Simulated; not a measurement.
Molecular dynamics on a 1×1×1 supercell (3 atoms) of ZrS2 (3R-MoS2 type), relaxed with r2SCAN+rVV10. Forces come from PBE: a Langevin thermostat at fixed volume, 200 K, steps of 1 fs. Classical nuclei, no spin polarisation; a few dozen steps show the first response, not equilibrium. The structure comes from a prototype and may be hypothetical.

```yaml
crystal:
  lattice:
    - [1.7823799421, 1.0290575394, 6.1727897769]
    - [-1.7823799421, 1.0290575394, 6.1727897769]
    - [0.0, -2.0581150787, 6.1727897769]
  atoms:
    - { symbol: Zr, position: [-0.0001166496, -0.0001166496, -0.0001166496] }
    - { symbol: S, position: [0.4178923881, 0.4178923881, 0.4178923881] }
    - { symbol: S, position: [0.2488909281, 0.2488909281, 0.2488909281] }
kpoints:
  mp_grid: { grid: [4, 4, 4] }
hamiltonian:
  xc: pbe
scf:
  occupations: { method: fermi_dirac, width: 0.02 }
md:
  ensemble: nvt_langevin
  temperature: 200
  timestep: 1.0
  n_steps: 30
  initial_velocities: maxwell_boltzmann
  seed: 2268
```

Run as `dft run input.yaml --threads 4 --pin off --max-ram 3686MiB --backend cpu --events-out ev --progress --plain --runs-dir out`.

Task: It ran on 4 threads of Arm Neoverse V1 (shared host). About how long did it take, and how much host memory at the peak?

Result: About 26 s, with a peak of 0.41 GiB.

```csv
step,t (fs),T (K),free energy F from step 0 (meV/atom),kinetic energy (meV/atom),largest force (eV/Å)
0,0,133,0.0,17.2,0.01
1,1,146,0.0,18.9,0.05
2,2,139,0.2,17.9,0.09
3,3,160,0.4,20.7,0.14
4,4,140,0.7,18.1,0.20
5,5,140,1.0,18.1,0.25
6,6,125,1.4,16.2,0.30
7,7,127,1.9,16.4,0.35
8,8,141,2.5,18.2,0.40
9,9,118,3.2,15.3,0.46
10,10,97,3.8,12.5,0.50
11,11,81,4.4,10.5,0.55
12,12,91,5.0,11.8,0.59
13,13,78,5.7,10.1,0.62
14,14,86,6.4,11.1,0.66
15,15,67,7.1,8.6,0.70
16,16,54,7.7,7.0,0.73
17,17,59,8.2,7.6,0.76
18,18,52,8.7,6.7,0.78
19,19,41,9.2,5.3,0.81
20,20,38,9.6,5.0,0.83
21,21,34,10.0,4.4,0.85
22,22,25,10.3,3.3,0.86
23,23,40,10.6,5.2,0.88
24,24,45,10.9,5.8,0.89
25,25,51,11.0,6.6,0.89
26,26,48,11.0,6.2,0.89
27,27,34,11.0,4.4,0.89
28,28,44,10.9,5.7,0.88
29,29,40,10.7,5.2,0.87
30,30,50,10.5,6.5,0.85
```

The temperature starts at 133 K, is lowest at step 22 (25 K, 22 fs) and ends at 50 K. The thermostat hasn't had time to restore it. The atoms start on their lattice sites with kinetic energy alone, so much of it first passes into potential energy. The first value is 2/3 of the setting, since velocities are drawn without the motion of the centre of mass and T is counted over all atoms. By the last step the atoms have moved 0.05 Å in the root mean square, the drift of the whole cell taken out, 0.07 Å at most.

Positions (Å) and forces (eV/Å) at step 30:
```
Zr  -0.010   0.022  -0.026    -0.089  -0.582   0.619
S   -0.003   0.013   7.755     0.023   0.171  -0.312
S   -0.038  -0.077   4.620     0.065   0.411  -0.307
```
